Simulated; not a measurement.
All numbers below come from DFT PBE, scalar-relativistic, plane waves, PAW. Settings: cutoff 420 eV, Γ-centred meshes spaced at most about 0.3 Å⁻¹ (2π included), Gaussian smearing. No spin polarisation.

Temperature and zero-point effects are left out.

Two forms of AlBP2 were relaxed alike.

1.

```yaml
crystal:
  lattice:
    - [3.52016, 0.00000, 0.00000]
    - [-1.76008, 3.04854, 0.00000]
    - [0.00000, 0.00000, 6.01820]
  atoms:
    - { symbol: Al, position: [0.33333, 0.66667, 0.00545] }
    - { symbol: B, position: [0.66667, 0.33333, 0.50581] }
    - { symbol: P, position: [0.33333, 0.66667, 0.40250] }
    - { symbol: P, position: [0.66667, 0.33333, 0.83624] }
```

2.

```yaml
crystal:
  lattice:
    - [3.49920, 0.00000, 0.00000]
    - [0.00000, 3.49920, 0.00000]
    - [0.00000, 0.00000, 5.23916]
  atoms:
    - { symbol: Al, position: [0.00000, 0.00000, 0.00000] }
    - { symbol: B, position: [0.50000, 0.50000, 0.50000] }
    - { symbol: P, position: [0.00000, 0.50000, 0.70782] }
    - { symbol: P, position: [0.50000, 0.00000, 0.29218] }
```

**Question.** Which is lower in energy, and by how much?

**Answer.** Cell 2 is lower, by 48 meV/atom. Cell 1 has Al and B ordered on wurtzite sites, space group P3m1 (No. 156), 16.1 Å³/atom and a gap of 0.51 eV on its mesh; cell 2 has Al and B ordered on zinc blende sites, space group P-4m2 (No. 115), 16.0 Å³/atom and a gap of 0.77 eV. In cell 1, around Al lie 4 P at 2.27–2.39 Å; B has 1 P at 1.99 Å and 3 P at 2.13 Å; P on its first site has 3 B at 2.13 Å and 1 Al at 2.39 Å; 1 more site not described. In cell 2, around Al lie 4 P at 2.32 Å; B is surrounded by 4 P at 2.06 Å; around P lie 2 B at 2.06 Å and 2 Al at 2.32 Å. Both come from invented guesses. Shaken at random and relaxed again, cell 1 came back.

Kohn–Sham gaps at this level usually fall short of measured ones. Cells without such a test can be saddle points.
